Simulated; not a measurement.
# How far is this Al2O3 from the hull?

All numbers below come from DFT PBE, scalar-relativistic, plane waves, PAW. All cells share a 420 eV cutoff and Γ-centred k meshes spaced at most about 0.3 Å⁻¹ (2π included). No spin polarisation.

The zero of energy is the elements' standard structures at the same level (O₂ as a molecule); no fitted shifts are applied.

Temperature and zero-point effects are left out.

The competitors are the elements and 4 reference phases of this chemical system (from databases or known types: Al11O18, Al2O, Al2O3, AlO2), relaxed at the same level; some compounds that the Crystallography Open Database lists (AlO) aren't among them, so the margin is a lower bound.

The candidate was reached from: random sheet. The sheet is periodic along a and b; c holds vacuum.

```yaml
crystal:
  periodic: [true, true, false]
  lattice:
    - [2.88753, 0.00000, 0.00000]
    - [-1.44376, 2.50067, 0.00000]
    - [0.00000, 0.00000, 32.03512]
  atoms:
    - { symbol: Al, position: [0.33333, 0.66667, 0.29270] }
    - { symbol: Al, position: [0.66667, 0.33333, 0.20675] }
    - { symbol: O, position: [0.00000, 0.00000, 0.24973] }
    - { symbol: O, position: [0.33333, 0.66667, 0.18548] }
    - { symbol: O, position: [0.66667, 0.33333, 0.31397] }
```

**Question.** Where does it stand against these competitors?

**Answer.** Not the lowest form: another structure of the same formula lies lower. Its formation energy is -2.795 eV/atom. The lowest competing phase at this composition is this:

```tsv
phase	space group	source	share of atoms	ΔE_f (eV/atom)
Al2O3	R-3c (No. 167)	Materials Project	1.0000	-2.978
```

The candidate lies 183 meV/atom above this phase. Its margin to the true hull is at least that. The rivals are bulk phases, so the margin includes the cost of making a free sheet. Whether it is a true minimum wasn't tested by phonons.
